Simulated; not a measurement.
RhPb:
```
RhPb
1.0
    3.32317     0.00000     0.00000
    0.00000     3.32317     0.00000
    0.00000     0.00000     3.32317
Pb Rh
1 1
Direct
  0.00000   0.00000   0.00000
  0.50000   0.50000   0.50000
```

Relaxed with PBEsol. Special points in fractions of this cell's reciprocal vectors: Γ (0.000, 0.000, 0.000); X (0.000, 0.500, 0.000); M (0.500, 0.500, 0.000); R (0.500, 0.500, 0.500).

**Question.** List the band energies nearest the Fermi level at these points for PBEsol with spin–orbit coupling in a plane-wave PAW code.

**Answer.** In eV from the Fermi level; about four levels below and three above (degenerate sets whole), none deeper than 8.9 eV; points with the same levels are listed once.

```json
[
 {"k": "Γ", "below": "-1.23 -1.23 -1.23 -1.23 -0.97 -0.97", "above": "1.33 1.33 3.53 3.53 3.53 3.53"},
 {"k": "X", "below": "-1.25 -1.25 -0.14 -0.14", "above": "6.81 6.81 8.67 8.67"},
 {"k": "M", "below": "-1.60 -1.60 -0.49 -0.49", "above": "0.52 0.52 2.94 2.94"},
 {"k": "R", "below": "-0.43 -0.43 -0.43 -0.43", "above": "3.38 3.38 3.67 3.67"}
]
```

Space group Pm-3m (CsCl type). A made-up cell: these elements were put on the sites of a structure type; neither database checked (COD, Materials Project) lists it. COD files the formula under space group No. 191, so this cell is another polymorph or a model. Its standing as an ambient phase is unchecked. The cell was relaxed with PBEsol under the symmetry of its start; of distortions, only those at the zone centre were tested. No spin polarisation was allowed.

Potentials: the earlier of the program's two PAW sets. The files were generated under PBE; for other functionals the program regenerates the frozen cores, and for LDA and PBEsol the local potential too.
